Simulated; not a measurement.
Ta4C3 (R-3m), relaxed with PBEsol (plane waves, PAW): a = b = 3.119 Å, c = 30.159 Å, α = β = 90.00°, γ = 120.00°.

ΔH_f (eV/atom): -0.70

Task: The same phase is relaxed and computed with PBE in the same code. What are the cell and these values now?

Result: a = 3.1447 Å, b = 3.1447 Å, c = 30.4068 Å, α = 90.00°, β = 90.00°, γ = 120.00°.

- ΔH_f (eV/atom): -0.63

Typed or built starts, not in the databases checked: Ta4C3, R-3m (Ta on 6c, C on 6c, Ta on 6c, C on 3a). All cells were relaxed under the symmetry of their starts (and spin orders); stability against distortions was not tested throughout. Named crystals with no word on spin ran without spin polarisation. Scalar-relativistic: spin–orbit coupling is off unless named, which matters more the heavier the elements.

Potentials: the earlier of the program's two PAW sets. The files were generated under PBE; for other functionals the program regenerates the frozen cores, and for LDA and PBEsol the local potential too.

The program is a plane-wave DFT code.

Formation energies count from the lowest solids of the elements computed at the same level, not from gases.
